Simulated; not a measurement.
## Ca started on a Ti site and Ca started on a Ti site, 5.50 Å apart on the ideal sites in cubic perovskite SrTiO3, 40 atoms, charge 0

All numbers come from an electronic-structure code (PAW, plane waves, no spin–orbit coupling) at the single k point (¼, ¼, ¼) without its symmetry partners. The atoms were relaxed with PBEsol in a fixed cell; other functionals are single points on those atoms unless said otherwise. The valence top and gap of the host come from its small cell on a dense mesh, with the band extrema sought between the mesh points, lined up by the mean potential, PBEsol gap 1.85 eV, r²SCAN gap 2.29 eV.

Cell: a = 7.783 Å, b = 7.783 Å, c = 7.783 Å, α = 90.00°, β = 90.00°, γ = 90.00°.

Nearest atoms after relaxation, from the placed atom (for vacancies from the middle of the vacant sites): O at 2.11 Å, O at 2.11 Å, O at 2.18 Å, O at 2.18 Å, O at 2.21 Å, O at 2.22 Å, Sr at 3.36 Å, Sr at 3.39 Å.

Chemical potentials μ are those of reference phases of the elements at zero temperature by the same functional (the usual solids, diamond for C, grey Sn, and the molecules H2, N2, O2, F2, Cl2, Br2 and S8).

| functional | E(defect) − E(host) − Σ nμ + q·E_VBM (eV) | monopole (eV) | alignment (eV) | formation energy at E_F = VBM (eV) | moment (μB) | wall time, shared host |
| --- | --- | --- | --- | --- | --- | --- |
| PBEsol | 14.24 | 0.00 | 0.00 | 14.24 | 2.0 (absolute 3.7) | 21 s on NVIDIA GB200 (relaxation) |
| r²SCAN | 15.65 | 0.00 | 0.00 | 15.65 | 2.0 (absolute 4.4) | 5.9 s on NVIDIA GB200 |

r²SCAN one-electron levels near the gap (the ten most localised at most), from the host's valence top:

| level (eV) | spin | filling | atoms sharing it | element of the atom with most weight |
| --- | --- | --- | --- | --- |
| -0.24 | up | 1.00 | 15.6 | spread |
| -0.18 | down | 1.00 | 14.5 | spread |
| -0.12 | down | 1.00 | 18.2 | spread |
| -0.08 | up | 1.00 | 16.4 | spread |
| -0.03 | down | 1.00 | 16.6 | spread |
| -0.01 | down | 1.00 | 16.3 | spread |
| 0.09 | up | 0.00 | 7.8 | O |
| 0.18 | down | 0.00 | 9.4 | O |
| 1.55 | down | 0.00 | 3.3 | O |
| 1.92 | down | 0.00 | 3.1 | O |

PBEsol tends to spread a hole over several anions where a hybrid would trap it on one, and single points on PBEsol atoms lack that distortion.

All elements are taken at their own reference at once; growth conditions shift these energies, within the limits that competing phases set.

The ideal cubic host may itself distort, and that gain is in these energies.

One k point and a cell of this size can leave errors of several tenths of an eV in such numbers.
